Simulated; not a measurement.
Relaxed NaNbO$_{3}$ (cubic perovskite):

```xyz
10
Lattice="7.8885 0.0000 0.0000 3.9443 3.9443 0.0000 3.9443 0.0000 3.9443" Properties=species:S:1:pos:R:3 pbc="T T T"
Na     0.0000     0.0000     0.0000
Na     3.9443     0.0000     0.0000
Nb     9.8606     1.9721     1.9721
Nb     5.9164     1.9721     1.9721
O      7.8885     1.9721     1.9721
O     11.8328     1.9721     1.9721
O      9.8606     1.9721     0.0000
O      5.9164     1.9721     0.0000
O      9.8606     0.0000     1.9721
O      5.9164     0.0000     1.9721
```

A phonon eigenvector at R = (0.5, 0.5, 0.5) is frozen into this cell: atom i moves by Q times the vector below, so Q is the largest atomic displacement, in Å. The cell is held. It is one choice among 3 degenerate patterns. (q is in reciprocal vectors of the primitive cell; the cell shown is doubled to hold the pattern.)

| atom | x | y | z |
|---|---|---|---|
| O7 | 0.000 | 1.000 | 0.000 |
| O8 | 0.000 | -1.000 | 0.000 |
| O9 | 0.000 | 0.000 | -1.000 |
| O10 | 0.000 | 0.000 | 1.000 |

Atoms not listed stay in place.

Calculation: PBEsol (plane waves to 420 eV, PAW, scalar-relativistic). k mesh 8×8×8 (Γ-centred), Fermi-Dirac smearing 0.05 eV. NaNbO3 is run without spin polarisation. NaNbO3 was relaxed with its symmetry unable to fall. This is a high-temperature form of NaNbO3.

At one point of the scan the forces (eV/Å) are:

```tsv
atom	Fx	Fy	Fz
Na1	0.000	0.000	0.000
Na2	0.000	0.000	0.000
Nb3	0.000	0.000	0.000
Nb4	0.000	0.000	0.000
O5	0.000	0.000	0.000
O6	0.000	0.000	0.000
O7	0.000	0.045	0.000
O8	0.000	-0.045	0.000
O9	0.000	0.000	-0.045
O10	0.000	0.000	0.045
```

**Question.** Which point is it?
A. Q = -0.330 Å
B. Q = -0.660 Å
C. Q = -0.550 Å
D. Q = -0.440 Å

**Answer.** A, Q = -0.330 Å

(A displaced cell: forces are minus the slopes of the energy, force constants its curvatures, and phonons follow from these.)
